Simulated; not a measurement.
In PBEsol (plane waves, PAW), NbAs in the tetragonal phase (I4_1md; Nb on 4a, As on 4a) relaxes to a = 3.439 Å, c = 11.595 Å. As has 6 nearest neighbours from 2.60 Å (trigonal prismatic). Its formation energy from the elements is -0.76 eV/atom, with no fitted shifts.

Electronic character: no gap, with almost no states at the Fermi level (zero-gap or semimetallic).

The highest mode at Γ lies at 34.2 meV.

Symmetry was held in the PBEsol relaxation; of distortions, only those at the zone centre were tested. No spin polarisation was allowed. A small band overlap can be real or an error of a semilocal functional. The references are the lowest solids computed at this level, not always the standard phases. Scalar-relativistic: spin–orbit coupling is off unless named, which matters more the heavier the elements.

Potentials: the earlier of the program's two PAW sets. The files were generated under PBE; for other functionals the program regenerates the frozen cores, and for LDA and PBEsol the local potential too.
